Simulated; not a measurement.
AcSe (WC-type structure)

Computed with an electronic-structure code (plane waves, PAW, 600 eV cutoff): PBEsol, scalar-relativistic, no spin polarisation, 8×8×8 k-mesh, Gaussian smearing of 0.05 eV; PAW files: the program's generated set soft_2.

```
Ac Se
1.0
     4.15457    0.00000    0.00000
    -2.07729    3.59796    0.00000
     0.00000    0.00000    4.11017
Ac Se
1 1
Cartesian
  0.0000 0.0000 0.0000
  2.0773 1.1993 2.0551
```

The cell came from substitution into a structure type; whether the compound takes it is for experiment to say.

The cell has space group P-6m2 (read at 0.01 Å). In it the stress is -0.03, -0.03, 0.07, 0.00, 0.00, 0.00 GPa, so the shape isn't fully relaxed, and the largest force component 0.000 eV/Å. Each change below starts from this cell, without further relaxation. Stress is in GPa, positive in compression, in the order xx, yy, zz, yz, xz, xy; energies are counted from the cell above and are free energies with the smearing's entropy, which match forces and stress in a metal.

Q: What happens when atom 1 (Ac) is moved by 0.12 Å along x?

A: The energy changes by 27.8 meV per cell, and the force on it along the shift is -0.463 eV/Å (−F/u = 3.85 eV/Å²). Stress: 0.22, 0.08, 0.44, 0.00, 0.00, 1.23.
```tsv
atom	Fx (eV/Å)	Fy	Fz
Ac1	-0.463	-0.046	0.000
Se2	0.463	0.046	0.000
```
In a harmonic crystal the energy would rise by −½F·u = ½ × 3.85 × 0.12² eV = 27.8 meV, which matches.

Q: What stress follows from an engineering strain of 3 % in yy, atoms carried along?

A: -0.89, -2.58, -1.27, 0.00, 0.00, 0.00 GPa; the energy changes by 15.3 meV per cell.
```
atom  Fx (eV/Å)      Fy     Fz
 Ac1      0.000  -0.095  0.000
 Se2      0.000   0.095  0.000
```
The change of the stress over the strain gives a clamped-atom stiffness of about 85 GPa for this component, a secant value that lies under the elastic constant in tension and over it in compression, by several per cent for each per cent of strain.
In a harmonic crystal the energy would rise by V(½Cε² − σ₀ε), with σ₀ the stress of the unstrained cell, = 15.0 meV, which matches.

Spin–orbit coupling, which matters for such heavy elements, is left out. The cell is a metal with an odd number of electrons, and spin polarisation wasn't tried.

Time and hardware: 3 timed runs behind this (PBEsol single point; inputs of 2 atoms) needed 7.9 to 17 s of wall time each, on 4 threads of Arm Neoverse V2. Launch command: `dft run input.yaml --threads 4 --pin off --max-ram 4096MiB --backend cpu --events-out ev --progress --plain --runs-dir out`. The hosts were shared, and the program was a development build.
